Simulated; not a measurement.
Input:

Relaxed hypothetical ZrPbO₃ (space group R3c):

```
ZrPbO3
1.0
    2.95598     1.70664     4.89911
   -2.95598     1.70664     4.89911
    0.00000    -3.41328     4.89911
Pb Zr O
2 2 6
Cartesian
  0.00000   0.00000  10.46810
  0.00000   0.00000   3.11943
  0.00000   0.00000  14.47845
  0.00000   0.00000   7.12978
  1.53898  -0.60528   8.58499
 -1.29368  -1.03015   8.58499
 -0.24530   1.63544   8.58499
  0.24530  -1.77784   6.13544
 -1.66231   0.67649   6.13544
  1.41701   1.10136   6.13544
```

A phonon eigenvector at Γ is frozen into this cell: atom i moves by Q times the vector below, so Q is the largest atomic displacement, in Å. The cell is held.

```csv
atom,x,y,z
Pb1,0.000,0.000,-0.017
Pb2,0.000,0.000,-0.017
Zr3,0.000,0.000,-0.450
Zr4,0.000,0.000,-0.450
O5,-0.107,0.349,0.931
O6,0.356,-0.082,0.931
O7,-0.249,-0.267,0.931
O8,0.249,-0.267,0.931
O9,-0.356,-0.082,0.931
O10,0.107,0.349,0.931
```

The numbers are results of PBE (plane waves to 420 eV, PAW, scalar-relativistic), not measurements. k mesh 7×7×7 (Γ-centred), Fermi-Dirac smearing 0.05 eV. E stands for the smeared free energy. Spin-orbit coupling is left out, though Pb is heavy. ZrPbO3 is run without spin polarisation. ZrPbO3 was placed on the given prototype; in this space group it isn't among the measured cells at hand, so it is a hypothetical phase, unless it forms under other conditions; the measured ambient cells at hand have space group No. 55. ZrPbO3 was relaxed with its symmetry unable to fall. The zero of ΔE is the undisplaced structure.

The scan covers Q from -0.280 to 0.280 Å in 13 points.

Is the energy the same for displacements of ±0.280 Å, and if not, which side lies higher?

Not even: the positive side lies higher at ±0.280 Å.

Is this a single well or a double well?

A single well with its minimum at or next to zero displacement.

What is the energy change at Q = 0.280 Å?

1364 meV/cell.

What harmonic wavenumber does the curvature at Q = 0 give?

234 cm⁻¹.

(A displaced cell: forces are minus the slopes of the energy, force constants its curvatures, and phonons follow from these.)
